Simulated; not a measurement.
The relaxed structure here is a generated cell of Hf: the first start was made by a random draw of sites in a space group, and the end was not matched to a known phase here, so it may be hypothetical. Known forms of Hf include space group No. 194.

The end point of a relaxation of Hf. Level of theory: r2SCAN (plane waves to 500 eV, PAW, scalar-relativistic).

```cif
data_Hf3
_chemical_formula_sum 'Hf3'
_space_group_name_H-M_alt 'P 1'
_space_group_IT_number 1
_cell_length_a 4.67244
_cell_length_b 4.67244
_cell_length_c 4.67244
_cell_angle_alpha 114.129
_cell_angle_beta 114.129
_cell_angle_gamma 100.511
loop_
_space_group_symop_operation_xyz
  'x, y, z'
loop_
_atom_site_label
_atom_site_type_symbol
_atom_site_fract_x
_atom_site_fract_y
_atom_site_fract_z
_atom_site_occupancy
Hf1 Hf 0.50000 0.50000 0.00000 1
Hf2 Hf 0.75000 0.25000 0.50000 1
Hf3 Hf 0.25000 0.75000 0.50000 1
```

Find the space group and the Wyckoff positions (tolerance 0.01 Å).

Space group I4/mmm (No. 139); a = b = 5.0808 Å, c = 5.9748 Å, α = β = γ = 90.00°

```
atom  site  symmetry       x       y       z
----  ----  --------  ------  ------  ------
Hf      2b     4/mmm  0.0000  0.0000  0.5000
Hf      4d      -4m2  0.0000  0.5000  0.2500
```

Give the shortest distances between elements (the closest pairs, up to four, under 3.6 Å).

Hf–Hf 2.95 Å.

| Quantity | Result |
|---|---|
| Volume per atom | 25.71 Å³ |
| Band gap | zero (metallic) |
| Density of states at the Fermi level | about 1.5 states/eV/atom (0.05 eV Fermi–Dirac broadening, 13×13×13 k-mesh) |

The final run was made without spin polarisation, so it could not show any magnetic moments.

The run could not lose the symmetry of its start, so the end can be a saddle point.

All atoms sit on sites fixed by symmetry, so only the cell could relax.
